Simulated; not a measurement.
Input file:

```yaml
crystal:
  lattice:
    - [4.3851980078, 0.0, 0.0]
    - [-2.1925990039, 3.7976928754, 0.0]
    - [0.0, 0.0, 4.9679]
  atoms:
    - { symbol: Ca, position: [0.3333333333, 0.6666666667, 0.0] }
    - { symbol: Ga, position: [0.0, 0.0, 0.6164] }
    - { symbol: Sn, position: [0.6666666667, 0.3333333333, 0.4465] }
    - { symbol: H, position: [0.0857981399, 0.0803119183, 0.9814782101] }
basis:
  ecutwfc: 420
kpoints:
  mp_grid: { grid: [9, 9, 8] }
hamiltonian:
  xc: pbe
scf:
  occupations: { method: gaussian, width: 0.05 }
output:
  forces: true
  stress: true
  eigenvalues: true
```

It can be run as
```bash
dft run input.yaml --threads 1 --pin off --backend cpu --events-out ev --progress --plain --runs-dir out  # memory cap (--max-ram) not shown
```

Theory: DFT PBE, scalar-relativistic, plane waves, PAW.

Part of what the program printed, abridged:

```
Pseudopotentials: kind: paw
Pseudopotential: Ca, paw, valence charge 10, recommended cutoff 420 eV (normal)
Pseudopotential: Ga, paw, valence charge 13, recommended cutoff 420 eV (normal)
Pseudopotential: Sn, paw, valence charge 14, recommended cutoff 420 eV (normal)
Pseudopotential: H, paw, valence charge 1, recommended cutoff 420 eV (normal)
Functional definition: PBE
Crystal: 4 atoms, lattice volume = 82.734 Å³
Basis set: ecut = 420 eV, 1607 PW (Γ), exchange–correlation on 60×60×72 points (8 copies of the dense FFT grid, shifted against one another)
Bands: 23, of which v1, the nominal top of the filled ones, is band 19 counted from 1 (18 counted from 0)
Symmetry: 1 space group operations
Space group: P1 (ITA 1), of the structure as read, at distance tolerance 4.4e-5 Å
k-points: 325 of 648 (time reversal used)
Initial density: superposition of atomic densities (neutral atoms: chi_scale 0, normalization atom), corrected by the library's trained network
Initial wavefunctions: pseudopotential atomic-orbital guess
Functional: x = pbe(κ = 0.804, μ = 0.21951497), c = pbe(β = 0.06672455)
SCF iter   1: F=—  HF=-11641.354356 eV  |F-HF|=—  |Δ(HF+E_count)|=         —  Δρ=2.24e-3  dr2=6.19e-3  ethr=1.77e-3  ⟨swp⟩=8.2  Hψ=41055  notcnv=0
SCF iter   2: F=—  HF=-11641.354271 eV  |F-HF|=—  |Δ(HF+E_count)|=   8.49e-5  Δρ=1.44e-3  dr2=2.71e-3  ethr=1.63e-5  ⟨swp⟩=2.0  Hψ=11552  notcnv=0
SCF iter   3: F=—  HF=-11641.354111 eV  |F-HF|=—  |Δ(HF+E_count)|=   1.59e-4  Δρ=4.11e-4  dr2=3.63e-4  ethr=7.12e-6  ⟨swp⟩=2.6  Hψ=10907  notcnv=0
SCF iter   4: F=—  HF=-11641.354078 eV  |F-HF|=—  |Δ(HF+E_count)|=   3.37e-5  Δρ=1.89e-4  dr2=7.23e-5  ethr=9.55e-7  ⟨swp⟩=2.0  Hψ=10695  notcnv=0
SCF iter   5: F=—  HF=-11641.354078 eV  |F-HF|=—  |Δ(HF+E_count)|=   6.63e-7  Δρ=1.51e-4  dr2=2.99e-5  ethr=1.90e-7  ⟨swp⟩=2.0  Hψ=10634  notcnv=0
SCF iter   6: F=—  HF=-11641.354069 eV  |F-HF|=—  |Δ(HF+E_count)|=   9.26e-6  Δρ=4.05e-5  dr2=3.81e-6  ethr=7.86e-8  ⟨swp⟩=2.0  Hψ=10725  notcnv=0
SCF iter   7: F=—  HF=-11641.354069 eV  |F-HF|=—  |Δ(HF+E_count)|=   5.04e-7  Δρ=1.40e-5  dr2=3.41e-7  ethr=1.00e-8  ⟨swp⟩=2.1  Hψ=9284  notcnv=0
SCF iter   8: F=-11641.354069 eV  HF=-11641.354069 eV  |F-HF|=7.45e-9  |Δ(HF+E_count)|=   2.47e-8  Δρ=5.44e-6  dr2=4.78e-8  ethr=2.63e-10  ⟨swp⟩=5.9  Hψ=33778  notcnv=0
SCF 1 converged in 8 iterations: F = -11641.354069 eV  dr2 = 4.78e-8
SCF converged after 8 iterations
Free energy (F): -11641.354069 eV
Harris-Foulkes:  -11641.354069 eV  (|F-HF|=7.45e-9)
Internal energy: -11641.353926 eV  (E = F + TS)
E sigma→0 (E₀):  -11641.353997 eV
Entropy (-TS):   -0.000142 eV (-0.036 meV/atom)
Fermi energy:    8.665665 eV
--- Per-component energies (eV) ---
  E_band       = -302.631064
  E_kinetic    = 594.397495
  E_local      = -3873.209268  (includes V_loc(G=0)·N_el)
  E_nonlocal   = 455.683424
  E_hartree    = 1844.562121
  E_xc         = -598.058746
  E_vxc        = -337.298576  (∫ρ·V_xc dr)
  E_paw        = -6983.749825  (= ΣΔE_a)
  E_vpaw       = -831.322272  (= ΣTr[D̂ρ^β])
  E_aug_tail   = -0.001247  (compensation charges beyond the density's cutoff)
  E_ewald      = -3080.977880
  E_smearing   = -0.000142  (= −TS)
--- Forces (eV/Å), atoms counted from 1 ---
  atom   1  Ca    -0.05017702     0.19301744    -0.00231693
  atom   2  Ga     0.09500888     0.19283422     0.36140299
  atom   3  Sn     0.11733927     0.14088040     0.07728280
  atom   4  H     -0.16216889    -0.52673667    -0.43633229
--- Stress (GPa, compression-positive) ---
        0.719522       0.238401      -0.648483
        0.238401       0.484622      -0.788083
       -0.648484      -0.788083      -1.119239
  P = ⅓ Tr σ = 0.0283 GPa (0.283 kbar)
--- Band table (eV; the first three rows and the last of 325) ---
  k-point 0: bands = ["-33.2551", "-14.3118", "-14.2479", "-14.2196", "-12.7084", "-12.6978", "-12.6371", "-12.6329", "-12.6218", "-6.5955", "-6.5626", "-6.5590", "-6.5271", "-6.5237", "-1.5952", "3.8475", "6.0734", "7.9081", "7.9286", "9.4729", "11.1513", "11.2254", "11.3621"]
  k-point 1: bands = ["-33.2550", "-14.3130", "-14.2479", "-14.2196", "-12.7085", "-12.6979", "-12.6369", "-12.6328", "-12.6216", "-6.5947", "-6.5627", "-6.5591", "-6.5272", "-6.5238", "-1.5300", "3.4413", "6.4457", "7.9941", "8.0093", "9.5770", "10.7615", "10.8084", "11.3633"]
  k-point 2: bands = ["-33.2550", "-14.3161", "-14.2478", "-14.2195", "-12.7087", "-12.6983", "-12.6365", "-12.6325", "-12.6209", "-6.5929", "-6.5630", "-6.5593", "-6.5273", "-6.5239", "-1.3540", "2.7046", "7.0984", "8.1973", "8.2679", "9.7435", "10.3032", "10.3251", "11.0362"]
  k-point 324: bands = ["-33.2532", "-14.3112", "-14.2801", "-14.2309", "-12.7030", "-12.6988", "-12.6364", "-12.6312", "-12.6139", "-6.5826", "-6.5760", "-6.5540", "-6.5272", "-6.5190", "-0.0214", "2.1329", "5.1225", "6.1563", "7.0305", "9.7953", "10.1048", "10.7477", "11.5682"]
```

Self-consistency was reached.

Run time: the PBE single point behind this (4 atoms in its input) took 75 s of wall time on one thread (processor not recorded). The program was a development build.
